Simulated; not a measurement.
A scan (energy against volume; even scaling of the relaxed cell, symmetry kept) gave these values. These are PBEsol (plane waves to 420 eV, PAW, scalar-relativistic) values and carry that method's errors.

The bulk modulus at fixed cell shape B₀ (third-order Birch-Murnaghan fit) is 97.9 GPa. The pressure derivative B₀′ (fit) comes out as 4.3 and the equilibrium volume of the fit is 9.72 Å³/atom.

Problem. Of these crystals, all scanned alike, which one is it?
(A) ZnSnP₂ (chalcopyrite)
(B) Li₅SbO₅ (space group C2/m)
(C) HfO₂ (tetragonal-ZrO2 type, space group P4_2/nmc)
(D) PdCl₂ (space group Pnnm)

Solution. B, Li₅SbO₅ (space group C2/m). The others have, for the bulk modulus at fixed cell shape: PdCl2 16.5 GPa, HfO2 207 GPa, ZnSnP2 73.0 GPa

All were relaxed with their symmetry unable to fall. HfO2 is run without spin polarisation. PdCl2 is run without spin polarisation and with no Hubbard U. Relaxed ZnSnP2 has the space group of a phase filed in the COD or a table of measured cells, and wasn't matched to it further. Spin-orbit coupling is left out. The relaxation of PdCl2 began in P2/m and ended in this group. This is a high-temperature form of HfO2. With the shape held, the modulus is that of even scaling; a crystal free to change shape is softer.

(Under strain, the slope of the energy per volume gives the stress and its curvature an elastic modulus.)
